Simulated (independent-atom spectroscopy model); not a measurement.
**X-ray reflectivity of V / SrTiO₃ / GaN**

Calculated: specular X-ray reflectivity by Parratt recursion with Névot-Croce roughness and Henke factors; no beam divergence or background; θ is the grazing angle of incidence, not 2θ. Photon energy 10000 eV; layers from the top.

| layer | density (g/cm³) | thickness (nm) | roughness of its top (nm) |
| --- | --- | --- | --- |
| V | 5.67 | 3.85 | 0.13 |
| SrTiO₃ | 4.69 | 11.1 | 0.18 |
| GaN | 6.15 | substrate | 0.43 |

```
θ (°)  log₁₀ R
  0.1    -0.02
 0.15    -0.04
  0.2    -0.06
 0.25    -0.17
  0.3    -0.95
 0.35    -1.23
  0.4    -1.71
 0.45    -1.92
  0.5    -1.94
 0.55    -2.11
  0.6    -2.42
 0.65    -2.69
  0.7    -2.74
 0.75    -2.81
  0.8    -3.05
 0.85    -3.40
  0.9    -3.52
 0.95    -3.47
    1    -3.55
 1.05    -3.78
  1.1    -3.89
 1.15    -3.78
  1.2    -3.73
 1.25    -3.82
  1.3    -3.96
 1.35    -3.98
  1.4    -3.94
 1.45    -3.97
  1.5    -4.11
 1.55    -4.27
  1.6    -4.34
 1.65    -4.36
  1.7    -4.45
 1.75    -4.63
  1.8    -4.79
 1.85    -4.80
  1.9    -4.78
 1.95    -4.85
    2    -4.93
 2.05    -4.93
  2.1    -4.87
 2.15    -4.85
  2.2    -4.89
 2.25    -4.94
  2.3    -4.96
 2.35    -4.96
  2.4    -5.00
 2.45    -5.09
  2.5    -5.19
 2.55    -5.25
  2.6    -5.31
 2.65    -5.39
  2.7    -5.50
 2.75    -5.58
  2.8    -5.60
 2.85    -5.61
  2.9    -5.64
 2.95    -5.65
    3    -5.64
 3.05    -5.62
```

The reflectivity stays below one half from 0.3° on. Away from its ends the grid shows 5 minima deeper than 0.02 in log₁₀ R, and log₁₀ R is -5.6 at 3.05°.
